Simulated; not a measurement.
Se (trigonal Se type), relaxed and computed with several functionals (plane waves, PAW).

| functional | a (Å) | c (Å) | V (Å³/atom) | gap (eV) |
|---|---|---|---|---|
| PBE+D3(BJ) | 4.066 | 5.130 | 24.49 | 0.47 |
| PBE | 4.528 | 5.043 | 29.85 | 1.04 |
| PBEsol | 4.037 | 5.123 | 24.10 | 0.39 |
| r²SCAN+D4 | 4.359 | 5.015 | 27.51 | 1.16 |
| r²SCAN | 4.506 | 4.991 | 29.25 | 1.33 |

Weakly bound layers, chains or molecules computed without a dispersion correction, so cells and soft constants are ill determined: Se, trigonal Se type with PBE; Se, trigonal Se type with PBEsol; Se, trigonal Se type with r²SCAN. All cells were relaxed under the symmetry of their starts (and spin orders); stability against distortions was not tested throughout. Scalar-relativistic: spin–orbit coupling is off unless named, which matters more the heavier the elements.

Potentials: the later of the program's two PAW sets.

The program is a plane-wave DFT code.
